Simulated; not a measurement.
**NbSiO, first-principles data**

NbSiO:
```
NbSiO
1.0
    3.24539     0.00000     0.00000
    0.00000     3.24539     0.00000
    0.00000     0.00000     6.88031
Nb Si O
2 2 2
Direct
  0.00000   0.50000   0.70029
  0.50000   0.00000   0.29971
  0.00000   0.00000   0.00000
  0.50000   0.50000   0.00000
  0.50000   0.00000   0.61026
  0.00000   0.50000   0.38974
```

Space group P4/nmm (No. 129); conventional cell a = b = 3.245 Å, c = 6.880 Å, α = β = γ = 90.00°.

Method: PBEsol (plane waves, PAW). Structure relaxed to zero pressure with the same functional. Other levels are named where they apply.

**Cell and energy**

* **Volume per atom**: 12.08 Å³
* **Density**: 6.28 g/cm³
* **Formation energy from the elements (no fitted shifts)**: -1.15 eV/atom

**Electronic structure**

- Electronic character = metallic (no gap)
- Density of states at the Fermi level = 0.71 states/eV per atom (mean over ±0.08 eV)
- Gap with spin–orbit coupling = none (metallic)

**Magnetism**

Magnetic order: non-magnetic (starting moments vanished)

**Mechanics**

- Bulk modulus (Birch–Murnaghan fit): 204 GPa
- Pressure derivative B′: 4.6

**Phonons**

* **Highest zone-centre frequency**: 571 cm⁻¹
* **Zone-centre stability**: no imaginary mode at Γ

The start of the workflow was typed in or built on a structure type; neither database checked (COD, Materials Project) lists it. Its standing as an ambient phase is unchecked. The cell was relaxed with PBEsol under the symmetry of its start. The workflow began spin-polarised and lost its moments. As this level gives no gap, phonon frequencies hold no LO–TO term and depend on the k-mesh and smearing (Fermi–Dirac, 0.1 eV here). The references are the lowest solids computed at this level, not always the standard phases (solids in place of the gases). Spin–orbit coupling is left out wherever it is not named.

Potentials: the later of the program's two PAW sets.
